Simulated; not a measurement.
Ge (β-Sn type) was relaxed and computed twice (plane waves, PAW), once with LDA and once with r²SCAN.

```json
[
 {"": "cell", "run 1": "a = b = 5.1449 Å, c = 2.8203 Å, α = β = γ = 90.00°", "run 2": "a = 5.070 Å, b = 5.070 Å, c = 2.784 Å, α = 90.00°, β = 90.00°, γ = 90.00°"},
 {"": "B₀ by P(V) fit (GPa)", "run 1": "77.0", "run 2": "84.2"},
 {"": "highest Γ mode, no LO–TO term (cm⁻¹)", "run 1": "163", "run 2": "180"}
]
```

Q: Which run used which functional?

A: Run 1 is r²SCAN, run 2 is LDA.

Not the usual ambient phase: Ge, β-Sn type. All cells were relaxed under the symmetry of their starts (and spin orders); stability against distortions was not tested throughout. Spin–orbit coupling is left out wherever it is not named.

Potentials: the earlier of the program's two PAW sets. The files were generated under PBE; for other functionals the program regenerates the frozen cores, and for LDA and PBEsol the local potential too.

The program is a plane-wave DFT code.
